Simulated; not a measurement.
**Relaxing a structure of Zr**

The start is a generated trial cell of Zr in the omega structure type. The cell and all atomic positions are relaxed at zero pressure with PBE (plane waves to 420 eV, PAW, scalar-relativistic). First-step values are on the input's coarse k-mesh.

Input (later rounds restart from its end on a renewed k-mesh):
Input:
```yaml
crystal:
  lattice:
    - [5.0796129, 0, 0]
    - [-2.5398065, 4.3990738, 0]
    - [0, 0, 3.089503]
  atoms:
    - { symbol: Zr, position: [0, 0, 0] }
    - { symbol: Zr, position: [0.33333333, 0.66666667, 0.5] }
    - { symbol: Zr, position: [0.66666667, 0.33333333, 0.5] }
basis: { ecutwfc: 420, ecutrho_ratio: 4, xc_grid: 2, fft_grid_basis: typed }
kpoints: { mp_grid: { grid: [8, 8, 11] } }
hamiltonian:
  xc: pbe
  dispersion: none
  pseudopotentials: { paw: { folder: ./paw }, kind: paw }
scf: { occupations: { method: fermi_dirac, width: 0.05 } }
relax: { f_tol: 0.01, max_steps: 100, cell: { stress_tol: 0.02 } }
output: { forces: true, stress: true }
```

```yaml
energy_released: under 0.01 eV/atom
volume_change: +0.4 %, from 23.01 to 23.11 Å³/atom
band_gap_at_the_end: zero (metallic)
optimiser_moves: 5
```

The end point of the relaxation:

```cif
data_Zr3
_chemical_formula_sum 'Zr3'
_space_group_name_H-M_alt 'P6/mmm'
_space_group_IT_number 191
_space_group_name_Hall '-P 6 2'
_cell_length_a 5.04339
_cell_length_b 5.04339
_cell_length_c 3.14796
_cell_angle_alpha 90.000
_cell_angle_beta 90.000
_cell_angle_gamma 120.000
loop_
_atom_site_label
_atom_site_type_symbol
_atom_site_symmetry_multiplicity
_atom_site_Wyckoff_symbol
_atom_site_fract_x
_atom_site_fract_y
_atom_site_fract_z
_atom_site_occupancy
Zr1 Zr 1 a 0.00000 0.00000 0.00000 1
Zr2 Zr 2 d 0.33333 0.66667 0.50000 1
```

Final values are on a 11×11×15 k-mesh of the relaxed cell. No spin polarisation in the result.

The run could not lose the symmetry of its start, so the end can be a saddle point.

All atoms sit on sites fixed by symmetry, so only the cell could relax.

The relaxed structure here is a generated cell of Zr: the first start was made by placing the elements on the sites of a structure type, and the end was not matched to a known phase here, so it may be hypothetical. Known forms of Zr include space group No. 194.
